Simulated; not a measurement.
Input and command of a calculation (plane waves; scalar-relativistic PAW potentials unless the input names others):

```yaml
crystal:
  lattice:
    - [0.0, 3.1093130939, 3.1093130939]
    - [3.1093130939, 0.0, 3.1093130939]
    - [3.1093130939, 3.1093130939, 0.0]
  atoms:
    - { symbol: Li, position: [0.25, 0.25, 0.25] }
    - { symbol: Li, position: [0.75, 0.75, 0.75] }
    - { symbol: Li, position: [0.5, 0.5, 0.5] }
    - { symbol: Rh, position: [0.0, 0.0, 0.0] }
basis:
  ecutwfc: 500
kpoints:
  mp_grid: { grid: [12, 12, 12] }
hamiltonian:
  xc: gga
scf:
  occupations: { method: gaussian, width: 0.1 }
  max_iter: 60
output:
  forces: true
  eigenvalues: true
  stress: true
```

```bash
dft run input.yaml --threads 1 --pin off --max-ram 1331MiB --backend cpu --events-out ev --progress --plain --runs-dir out
```

Task: Will this input run?

Result: The program refuses it, because of an unknown functional (hamiltonian.xc: "r2scan" → "gga"). With the sound run's settings it is accepted.

Abridged log:
```
Error: YAML parse error: error: line 16 column 7: hamiltonian.xc: unknown variant `gga`, expected one of `lda`, `lda-pw`, `pw92`, `pbe`, `pbesol`, `rpbe`, `revpbe`, `blyp`, `pbe0`, `revpbe0`, `b3lyp`, `b3lyp5`, `hse06`, `wpbeh`, `hiss`, `lc_wpbe`, `cam_b3lyp`, `hf`, `r2scan`, `r2scanh`, `r2scan0`, `r2scan50`
  --> <input>:16:7
   |
14 |   mp_grid: { grid: [12, 12, 12] }
15 | hamiltonian:
16 |   xc: gga
   |       ^ hamiltonian.xc: unknown variant `gga`, expected one of `lda`, `lda-pw`, `pw92`, `pbe`, `pbesol`, `rpbe`, `revpbe`, `blyp`, `pbe0`, `revpbe0`, `b3lyp`, `b3lyp5`, `hse06`, `wpbeh`, `hiss`, `lc_wpbe`, `cam_b3lyp`, `hf`, `r2scan`, `r2scanh`, `r2scan0`, `r2scan50`
17 | scf:
18 |   occupations: { method: gaussian, width: 0.1 }
   |
```